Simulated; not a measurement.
Problem. Each is relaxed and computed with r²SCAN in a plane-wave PAW code. Which is the only metal?
A. Rb2H4Pt, P4_2/mnm (Rb on 4d, H on 4e, H on 4f, Pt on 2a)
B. Y2MoO6, C2/c (Pearson symbol mS72)
C. YSiPt, Pnma (Y on 4c, Si on 4c, Pt on 4c)
D. Cu2SiSe3, Cc (Pearson symbol mS24)

Solution. C, YSiPt, Pnma (Y on 4c, Si on 4c, Pt on 4c). YSiPt: metal; Rb2H4Pt: gap 3.64 eV; Cu2SiSe3: gap 0.68 eV (direct); Y2MoO6: gap 2.39 eV. Standing as an ambient phase not checked: YSiPt, Pnma (Y on 4c, Si on 4c, Pt on 4c); Rb2H4Pt, P4_2/mnm (Rb on 4d, H on 4e, H on 4f, Pt on 2a); Cu2SiSe3, Cc (Pearson symbol mS24); Y2MoO6, C2/c (Pearson symbol mS72). Perhaps ordered models of mixed-site phases: YSiPt, Pnma (Y on 4c, Si on 4c, Pt on 4c); Cu2SiSe3, Cc (Pearson symbol mS24). All cells were relaxed under the symmetry of their starts (and spin orders); stability against distortions was not tested throughout. Rows with no word on spin ran without spin polarisation. Scalar-relativistic: spin–orbit coupling is off unless named, which matters more the heavier the elements.

Potentials: the later of the program's two PAW sets.
